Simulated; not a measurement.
MoH₂:
```
CELL_PARAMETERS angstrom
      2.75945     0.00000     0.00000
     -1.37972     2.38975     0.00000
      0.00000     0.00000    31.00000
ATOMIC_POSITIONS crystal
  H  0.33333 0.66667 0.46395
  Mo 0.00000 0.00000 0.50000
  H  0.66667 0.33333 0.53605
```
Free-standing layer in the xy plane with vacuum along z and no interaction between images.

Relaxed with PBE. Special points in fractions of this cell's reciprocal vectors: Γ (0.000, 0.000, 0.000); M (0.500, 0.000, 0.000); K (0.333, 0.333, 0.000).

Task: List the band energies nearest the Fermi level at these points for PBE with spin–orbit coupling in a plane-wave PAW code.

Result: In eV from the Fermi level; about four levels below and three above (degenerate sets whole), none deeper than 8.9 eV; points with the same levels are listed once.

| k | below | above |
|---|---|---|
| Γ | -1.04 -1.04 -0.86 -0.86 | 1.88 1.88 2.00 2.00 |
| M | -3.85 -3.85 -3.03 -3.03 | 0.06 0.06 0.82 0.82 |
| K | -1.58 -1.58 -1.52 -1.52 | 0.56 0.56 4.73 4.73 |

Space group P-3m1 (1T). The layer was typed in or built on a layer type; whether it exists free-standing was not checked. Symmetry was held in the PBE relaxation; whether a distortion lowers the energy is not shown. The run is not spin-polarised.

Potentials: the later of the program's two PAW sets.
